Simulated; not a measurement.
Given:

MoSe$_{2}$:
```cif
data_Mo2Se4
_chemical_formula_sum 'Mo2 Se4'
_space_group_name_H-M_alt 'P63/mmc'
_space_group_IT_number 194
_space_group_name_Hall '-P 6c 2c'
_cell_length_a 3.32036
_cell_length_b 3.32036
_cell_length_c 13.64319
_cell_angle_alpha 90.000
_cell_angle_beta 90.000
_cell_angle_gamma 120.000
loop_
_atom_site_label
_atom_site_type_symbol
_atom_site_symmetry_multiplicity
_atom_site_Wyckoff_symbol
_atom_site_fract_x
_atom_site_fract_y
_atom_site_fract_z
_atom_site_occupancy
Mo1 Mo 2 c 0.33333 0.66667 0.25000 1
Se1 Se 4 f 0.66667 0.33333 0.12878 1
```

This is the r²SCAN-relaxed structure.

**Question.** All from r²SCAN (plane waves, PAW), unless another level is named. Give the band gap.

**Answer.** 1.19 eV (indirect).

**Question.** Predict the smallest direct gap on the standard path.

**Answer.** 1.47 eV.

**Question.** Predict the valence-band maximum.

**Answer.** at Γ.

Space group P6_3/mmc. The r²SCAN relaxation kept the symmetry of its start. The run is not spin-polarised. A crystal of weakly bound layers computed without a dispersion correction: the cell and the soft elastic constants depend strongly on that. Spin–orbit coupling is left out wherever it is not named.

Potentials: the later of the program's two PAW sets.
